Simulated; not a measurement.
# RbCrCl3, relaxation

Input:

```yaml
crystal:
  lattice:
    - [0.0, 5.06097191, 5.06097191]
    - [5.06097191, 0.0, 5.06097191]
    - [5.06097191, 5.06097191, 0.0]
  atoms:
    - { symbol: Cr, position: [0.0, 0.0, 0.0], spin: 4.0 }
    - { symbol: Cr, position: [0.5, 0.5, 0.5], spin: 4.0 }
    - { symbol: Cl, position: [0.75, 0.25, 0.25] }
    - { symbol: Cl, position: [0.25, 0.75, 0.75] }
    - { symbol: Cl, position: [0.25, 0.75, 0.25] }
    - { symbol: Cl, position: [0.75, 0.25, 0.75] }
    - { symbol: Cl, position: [0.25, 0.25, 0.75] }
    - { symbol: Cl, position: [0.75, 0.75, 0.25] }
    - { symbol: Rb, position: [0.25, 0.25, 0.25] }
    - { symbol: Rb, position: [0.75, 0.75, 0.75] }
  symmetry: { detect: false, time_reversal: true }
kpoints:
  mp_grid: { grid: [4, 4, 4], shift: [0, 0, 0] }
magnetization:
  spin_polarized: true
scf:
  occupations: { method: gaussian, width: 0.0253 }
  lower_state_search: "off"
hamiltonian:
  pseudopotentials: { kind: paw }
  xc: pbe
  hubbard:
    projectors: all-electron-ortho-atomic
    sites: [{ species: Cr, l: d, u_eff: 2.61 }]
basis:
  ecutwfc: 420
  fft_grid_basis: typed
relax:
  max_steps: 80
  cell: { p_target: 0.0 }
  f_tol: 0.03
output:
  forces: true
  stress: true
  eigenvalues: true
  bader: true
  populations: true
  elf: true
  write_potential: true
  volumetric_format: npy
  dos:
    e_range: [-12, 8]
    de: 0.05
    projected: { site_lists: { Cl: [Cl], Cr: [Cr], Rb: [Rb] } }
checkpoint:
  read: saved_state
```

Launch command:

```bash
dft run input.yaml --threads 2 --pin off --max-ram 4096MiB --backend cpu --events-out ev --progress --plain --runs-dir out
```

Origin of the cell: a known structure type with other elements, at an estimated volume, so it need not be a known compound.

The saved state is a converged single point of the same cell, with its larger moments on Cr1 up, Cr2 up.

The program first moved the atoms by about 0.01 Å at random, to leave a saddle point that the symmetry would hold.

Steps («new basis» is an SCF on plane waves selected anew at the same cell):

```tsv
step	ΔF (meV/atom)	max force component (eV/Å)	P (GPa)	volume (Å³)	SCF iterations	step was
1	0.0	0.377	-0.12	259.26	10	accepted
2	-4.2	0.425	0.09	258.59	19	accepted
3	-9.5	0.396	0.14	259.52	16	accepted
4	-15.7	0.486	0.73	265.01	14	accepted
5	-18.8	0.208	-0.15	268.26	12	accepted
6	-19.4	0.101	-0.07	267.61	11	accepted
7	-19.7	0.009	0.03	267.84	11	accepted
8	-19.7	0.004	0.00	268.11	9	accepted
9	-19.7	0.002	0.00	268.19	9	accepted
10	-19.7	0.002	0.00	268.20	9	accepted
11	-19.7	0.011	0.00	268.25	13	accepted
12	-19.7	0.019	0.01	268.30	11	accepted
13	-19.8	0.034	0.02	268.41	11	accepted
14	-20.0	0.059	0.03	268.58	12	accepted
15	-20.4	0.095	0.05	268.86	12	accepted
16	-21.1	0.129	0.07	269.21	14	accepted
17	-22.1	0.134	0.06	269.51	12	accepted
18	-23.1	0.147	0.07	269.75	14	accepted
19	-24.4	0.133	-0.11	270.27	15	accepted
20	-25.4	0.011	-0.01	271.01	12	accepted
21	-25.7	0.011	0.02	271.01	8	new basis
22	-25.7	0.006	0.00	271.54	10	accepted
23	-25.7	0.006	0.00	271.54	6	new basis
```

The starting structure.

Space group Pm-3m (No. 221); the run's cell has a = 7.157 Å, b = 7.157 Å, c = 7.157 Å, α = 60.00°, β = 60.00°, γ = 60.00°. Shortest distances: Cl–Cr 2.53 Å, Cl–Cl 3.58 Å, Cl–Rb 3.58 Å.

After:

Space group C2/m (No. 12); the run's cell has a = 7.096 Å, b = 7.238 Å, c = 7.509 Å, α = 57.60°, β = 59.32°, γ = 63.20°. Shortest distances: Cl–Cr 2.39 Å, Cl–Cl 3.36 Å, Cl–Rb 3.38 Å.

```
CELL_PARAMETERS angstrom
-0.00049 5.21404 4.81255
5.40151 -0.00576 4.81781
5.39969 5.21749 -0.00394
ATOMIC_POSITIONS crystal
Cr 0.00063 0.99986 0.00007
Cr 0.50070 0.49982 0.50000
Cl 0.72310 0.27712 0.27738
Cl 0.27837 0.72251 0.72261
Cl 0.27025 0.81854 0.18171
Cl 0.73106 0.18112 0.81840
Cl 0.19967 0.29832 0.70186
Cl 0.80179 0.70124 0.29818
Rb 0.24817 0.25232 0.25244
Rb 0.75322 0.74730 0.74756
```

| Quantity | Value |
| --- | --- |
| Free energy lowered by | 25.7 meV/atom |
| Volume change | 4.74 % |
| Final pressure | 0.00 GPa |
| Relaxation steps listed | 23 |
| Site moments at the end (small spheres, which read low) | Cr1 +3.5, Cr2 +3.5 μB |
| Total moment | 8.00 μB |

Caveats: the electronic state may be unstable; the magnetic state was chosen at the start cell and may not be the lowest after relaxing; the program displaced the start to leave a saddle point; the program can leave such a cell on a higher state.

Time: 1700 s of wall time on 2 CPU thread(s) of a shared host, from a saved density.
